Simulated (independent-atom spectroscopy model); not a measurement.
## Angle-resolved photoemission from 0.61 nm TiO₂ on SiO₂

Simulated: angle-resolved photoelectron peak ratio of a uniform film on a substrate, with effective attenuation lengths from TPP-2M inelastic mean free paths (nominal band gaps) corrected for elastic scattering by the single-scattering albedo, Dirac-Hartree-Slater cross sections, magic-angle geometry in the dipole approximation. Angles are from the surface normal. Film TiO₂ (3.96 g/cm³) on SiO₂ (2.2 g/cm³), photon energy 1486.7 eV, peaks Ti 2p3/2 (film) and Si 2s (substrate).

Attenuation lengths: 1.90 nm for the film peak in the film, 2.37 nm for the substrate peak in the film and 3.46 nm in the substrate.

The ratio is R = R∞·[1 − exp(−d/(L_f cos θ))]/exp(−d/(L_s cos θ)), with L_f and L_s the first two lengths and R∞ = 3.963 the ratio of the bulk signals, which holds the third.

```csv
emission angle (°),film/substrate ratio
0,1.41
10,1.43
20,1.51
30,1.65
40,1.90
45,2.08
50,2.32
55,2.66
```
